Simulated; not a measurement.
MoSe2:
```
CELL_PARAMETERS angstrom
      3.30774     0.00000     0.00000
     -1.65387     2.86458     0.00000
      0.00000     0.00000    13.16883
ATOMIC_POSITIONS crystal
  Mo 0.66667 0.33333 0.25000
  Mo 0.33333 0.66667 0.75000
  Se 0.33333 0.66667 0.37570
  Se 0.66667 0.33333 0.62430
  Se 0.66667 0.33333 0.87570
  Se 0.33333 0.66667 0.12430
```

Relaxed with r²SCAN+D4.

### Question
Map the valence electron density (e/Å³), cut off at 2 on the plane through (0.667, 0.333, 0.250) spanned by u = [0, 0, 1] and v = [1, -1, 0] in lattice vectors, from r²SCAN+D4 in a plane-wave PAW code.

### Answer
x is the fraction of u, y of v (the angle between them is 90°; rows are the nearest grid lines); atoms in the plane: Mo at (0.00, 0.00), Mo at (0.50, 0.67), Se at (0.13, 0.67), Se at (0.37, 0.00), Se at (0.63, 0.00), Se at (0.87, 0.67).
```
|@@@-.       :@@@@@:..:@@@@@:       .-@@@|
|@@@-.       :@@@@%:..:%@@@@:       .-@@@|
|@@+:..      .-@@@=:..:=@@@-.      ..:+@@|
|%*-:::.     .:=+=-:..:-=+=:.     .:::-*%|
|-:::--:.     .::-::--::-::.     .:--:::-|
|..:-+#+:.     ..::-%%-::..     .:+#+-:..|
| .:*@@@#:       .:@@@@:.       :#@@@*:. |
| .:@@@@@:       .-@@@@-.       :@@@@@:. |
| .:@@@@@:       .-@@@@-.       :@@@@@:. |
| .:#@@@%:       .:@@@@:.       :%@@@#:. |
| ..-*@*-.        .-@@-.        .-*@*-.. |
| ..:---.         ..==..         .---:.. |
|  ...:..          ....          ..:...  |
|    ..             ..             ..    |
|                                        |
|                                        |
|                                        |
|                                        |
|..            ....    ....            ..|
|-:.          .:::......:::.          .:-|
|%*:.        .:-=-:....:-=-:.        .:*%|
|@@+..       .-@@@-:..:-@@@-.       ..+@@|
|@@@-.       :@@@@%:..:%@@@@:       .-@@@|
|@@@-.       :@@@@@:..:@@@@@:       .-@@@|
```
Scale: ten equal steps from 0.013 (start of ' ') to 2.00 (end of '@'), in the order ' .:-=+*#%@'; x runs from 0.000 to 1.00, y from 0.000 (bottom) to 1.00 (top).

The density is the valence pseudo-density with augmentation charge, so density and ELF within about 1 Å of a nucleus are not all-electron values.

Space group P6_3/mmc. The r²SCAN+D4 relaxation kept the symmetry of its start. The run is not spin-polarised.

Potentials: the later of the program's two PAW sets.
